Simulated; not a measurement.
Crystals of one structure type (zinc blende) and one family of elements, relaxed and computed with plane-wave PAW r²SCAN.

| crystal | V (Å³/atom) | highest Γ mode, no LO–TO term (cm⁻¹) |
|---|---|---|
| BN | 5.87 | 1042 |
| GaN | 11.38 | 545 |
| BP | 11.67 | 819 |
| InP | 25.77 | 296 |
| InAs | 28.48 | ? |
| GaSb | 28.83 | 223 |

Q: Fit a straight line to ln ω against ln V and predict the withheld value.

A: Least squares on the 5 shown rows: ln ω = -0.96 × ln V + (8.759), with a scatter of 17 %. For InAs this gives 256. The run itself gave 210, so the fit is too high by slightly more than its scatter.

All cells were relaxed under the symmetry of their starts (and spin orders); stability against distortions was not tested throughout. Spin–orbit coupling is left out wherever it is not named.

Potentials: the earlier of the program's two PAW sets.
